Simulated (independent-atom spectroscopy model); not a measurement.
## Angle-resolved photoemission from 17 nm Nb₂O₅ on Al₂O₃

Calculated: angle-resolved photoelectron peak ratio of a uniform film on a substrate, with effective attenuation lengths from TPP-2M inelastic mean free paths (nominal band gaps) corrected for elastic scattering by the single-scattering albedo, Dirac-Hartree-Slater cross sections, magic-angle geometry in the dipole approximation. Angles are from the surface normal. Film Nb₂O₅ (4.53 g/cm³) on Al₂O₃ (3.95 g/cm³), photon energy 5414.7 eV, peaks Nb 2p3/2 (film) and Al 1s (substrate).

Attenuation lengths: 4.50 nm for the film peak in the film, 5.54 nm for the substrate peak in the film and 6.94 nm in the substrate.

The ratio is R = R∞·[1 − exp(−d/(L_f cos θ))]/exp(−d/(L_s cos θ)), with L_f and L_s the first two lengths and R∞ = 1.109 the ratio of the bulk signals, which holds the third.

```
emission angle (°)  film/substrate ratio
                 0                  23.4
                10                  24.5
                20                  28.6
                30                  37.9
                40                  60.6
                45                  84.8
                50                   131
                55                   234
```
